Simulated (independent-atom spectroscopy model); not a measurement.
# Angle-resolved photoemission from 0.54 nm SrTiO₃ on GaAs

Simulated: angle-resolved photoelectron peak ratio of a uniform film on a substrate, with effective attenuation lengths from TPP-2M inelastic mean free paths (nominal band gaps) corrected for elastic scattering by the single-scattering albedo, Dirac-Hartree-Slater cross sections, magic-angle geometry in the dipole approximation. Angles are from the surface normal. Film SrTiO₃ (4.85 g/cm³) on GaAs (5.32 g/cm³), photon energy 5414.7 eV, peaks Ti 1s (film) and As 2p3/2 (substrate).

Attenuation lengths: 0.877 nm for the film peak in the film, 5.72 nm for the substrate peak in the film and 6.23 nm in the substrate.

The ratio is R = R∞·[1 − exp(−d/(L_f cos θ))]/exp(−d/(L_s cos θ)), with L_f and L_s the first two lengths and R∞ = 0.4305 the ratio of the bulk signals, which holds the third.

```
emission angle (°)  film/substrate ratio
                 0                 0.217
                10                 0.220
                20                 0.229
                30                 0.244
                40                 0.269
                45                 0.286
                50                 0.307
                55                 0.334
```
